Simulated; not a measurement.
La3Y2F: balancing the decomposition

Computed with an electronic-structure code, DFT PBE, scalar-relativistic, plane waves, PAW. All cells share a 420 eV cutoff and Γ-centred k meshes spaced at most about 0.3 Å⁻¹ (about 0.25 or finer for metals, 2π included). No spin polarisation.

Energies over the elements count from the elements' standard structures at the same level (F₂ as a molecule), with no fitted energy shifts.

Temperature and zero-point effects are left out.

A trial structure of La3Y2F (reached from: MgSc3Ru2 type (P4/mmm); relaxed: space group P4/mmm (No. 123), a = 3.518 Å, c = 14.599 Å) has a formation energy of -0.567 eV/atom. At its composition the lowest mixture among the elements and 2 reference phases computed alike (others may be missing) consists of these:

| phase | source | ΔE_f (eV/atom) |
| --- | --- | --- |
| La (solid) | element | 0.000 |
| Y (solid) | element | 0.000 |
| LaF3 (P-3c1) | Materials Project | -4.139 |

Problem. Write the balanced decomposition and find its energy per atom, per formula unit and per mole of formula units.

Solution. Balancing La, Y and F gives 3 La3Y2F → 8 La + 6 Y + LaF3. The left side holds 18 atoms, and the products take 8/18 (La), 6/18 (Y) and 4/18 (LaF3) of them. The mixture therefore lies at 8/18 × (0.000) + 6/18 × (0.000) + 4/18 × (-4.139) = -0.920 eV/atom. The reaction energy is -0.920 − (-0.567) = -0.353 eV/atom. Times 6 atoms that is -2.118 eV per La3Y2F, and times 96.485 it is -204 kJ per mole of La3Y2F. Decomposition is downhill, so the trial structure is unstable against this mixture.
